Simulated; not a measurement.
Consider the following.

Rb₂TlSbCl₆:
```cif
data_Cl24Rb8Sb4Tl4
_chemical_formula_sum 'Rb8 Tl4 Sb4 Cl24'
_space_group_name_H-M_alt 'Fm-3m'
_space_group_IT_number 225
_space_group_name_Hall '-F 4 2 3'
_cell_length_a 11.25710
_cell_length_b 11.25710
_cell_length_c 11.25710
_cell_angle_alpha 90.000
_cell_angle_beta 90.000
_cell_angle_gamma 90.000
loop_
_atom_site_label
_atom_site_type_symbol
_atom_site_symmetry_multiplicity
_atom_site_Wyckoff_symbol
_atom_site_fract_x
_atom_site_fract_y
_atom_site_fract_z
_atom_site_occupancy
Rb1 Rb 8 c 0.25000 0.25000 0.25000 1
Tl1 Tl 4 b 0.50000 0.50000 0.50000 1
Sb1 Sb 4 a 0.00000 0.00000 0.00000 1
Cl1 Cl 24 e 0.00000 0.00000 0.23456 1
```
(The calculation used a cell of 10 atoms; values per cell refer to that cell.)

This is the r²SCAN-relaxed structure.

Problem. All from r²SCAN (plane waves, PAW), unless another level is named. Give the Bader charges.

Solution. Rb +0.93, Tl +0.74, Sb +1.68, Cl -0.71 e.

The first step of the workflow began from a Materials Project structure, measured or hypothetical; the Crystallography Open Database copy checked does not list it. Its standing as an ambient phase is unchecked. Symmetry was held in the r²SCAN relaxation; whether a distortion lowers the energy is not shown. Spin–orbit coupling is left out wherever it is not named.

Potentials: the later of the program's two PAW sets.
